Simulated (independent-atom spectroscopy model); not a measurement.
Simulated ion backscattering from a thin film (Rutherford cross sections with L'Ecuyer screening, mean atomic weights, no energy loss or resonances); ideal resolution, and atoms about as light as the ion give no peak. Conditions: 0.3 MeV ¹H ions, scattering angle 160°.

Task: Which composition gives this spectrum?

```csv
energy (keV),relative intensity
170.1,1.3
234.9,66.5
264.4,66.9
279.7,100.0
```

In this model the signal per atom, relative to the largest, is 0.0130 for the peak at 170.1, 0.0950 for the peak at 234.9, 0.335 for the peak at 264.4, 1.00 for the peak at 279.7.

A. Li₄FeP₆O₁₈
B. Li₂Fe₅P₄O₁₆
C. LiFeP₂O₇
D. LiFe₄P₄O₁₆

Result: C. Assignments: 170.1 Li, 234.9 O, 264.4 P, 279.7 Fe. Intensity over signal per atom gives Li 1.3/0.0130 ≈ 100, O 66.5/0.0950 ≈ 700, P 66.9/0.335 ≈ 200, Fe 100.0/1.00 ≈ 100, in the ratio 1 : 7 : 2 : 1.
